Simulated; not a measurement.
W2NS2:
```xyz
5
Lattice="3.0048 0.0000 0.0000 -1.5024 2.6022 0.0000 0.0000 0.0000 38.0000" Properties=species:S:1:pos:R:3 pbc="T T F"
S      0.0000     1.7348    15.9529
W      1.5024     0.8674    17.5588
N      0.0000     0.0000    19.1560
W      0.0000     1.7348    20.4269
S      0.0000     0.0000    22.0471
```
Free-standing layer in the xy plane with vacuum along z and no interaction between images.

Relaxed with r²SCAN+D4. Special points in fractions of this cell's reciprocal vectors: Γ (0.000, 0.000, 0.000); M (0.500, 0.000, 0.000); K (0.333, 0.333, 0.000).

Q: List the band energies nearest the Fermi level at these points for plane-wave PAW r²SCAN+D4 with spin–orbit coupling.

A: In eV from the Fermi level; about four levels below and three above (degenerate sets whole), none deeper than 8.9 eV; points with the same levels are listed once.

```
k                    below                above
-  -----------------------  -------------------
Γ  -0.16 -0.16 -0.16 -0.16  1.28 1.28 1.31 1.31
M  -2.65 -2.65 -2.04 -2.04  1.80 1.80 2.21 2.21
K  -1.94 -1.54 -0.28 -0.19  0.07 0.39 0.98 0.98
```

Space group P3m1 (M2XT2 MXene (mixed sites)-type). The layer was typed in or built on a layer type; whether it exists free-standing was not checked. Symmetry was held in the r²SCAN+D4 relaxation; its stability against distortions is not shown here. The workflow began spin-polarised and lost its moments.

Potentials: the later of the program's two PAW sets.
